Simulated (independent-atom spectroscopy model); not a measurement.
Calculated thin-foil intensities (RBEB ionisation, xraylib yields and rates) for an ideal detector. Only a fixed set of main lines is modelled (Kα, Kβ; from Sc Lℓ, Lη, Lα, Lβ1-4,6,15, Lγ1-3; from Gd Mα and Mβ, which are rough), and Siegbahn partners within 80 eV are merged at their weighted mean. Lines under 0.5 % are left out. Conditions: 200 keV beam, spectrum up to 20 keV.

Problem. Every element of the compound shows at least one peak. Which elements are present, and in what ratio?

```csv
energy (keV),relative intensity
0.183,20.1
0.678,7.3
0.693,1.9
0.776,83.1
0.791,23.8
0.866,4.6
1.239,20.4
1.272,7.9
5.546,1.3
6.269,32.0
6.925,100.0
6.940,2.8
6.977,14.2
7.097,3.9
7.367,5.4
7.649,13.5
8.105,2.5
8.413,1.6
```

In this model the signal per atom, relative to the largest, is 0.301 for the peak at 0.183, 1.00 for the peak at 6.925, 0.959 for the peak at 6.269.

Solution. TbCo₃B₂. Assignments: 0.183 B Kα1,2, 0.678 Co Lℓ, 0.693 Co Lη, 0.776 Co Lα1,2, 0.791 Co Lβ1, 0.866 Co Lβ3,4, 1.239 Tb Mα1,2, 1.272 Tb Mβ, 5.546 Tb Lℓ, 6.269 Tb Lα1,2, 6.925 Co Kα1,2, 6.940 Tb Lβ4, 6.977 Tb Lβ1, 7.097 Tb Lβ3, 7.367 Tb Lβ2,15, 7.649 Co Kβ1,3, 8.105 Tb Lγ1, 8.413 Tb Lγ2,3. Intensity over signal per atom gives B 20.1/0.301 ≈ 67, Co 100.0/1.00 ≈ 100, Tb 32.0/0.959 ≈ 33, in the ratio 2 : 3 : 1.
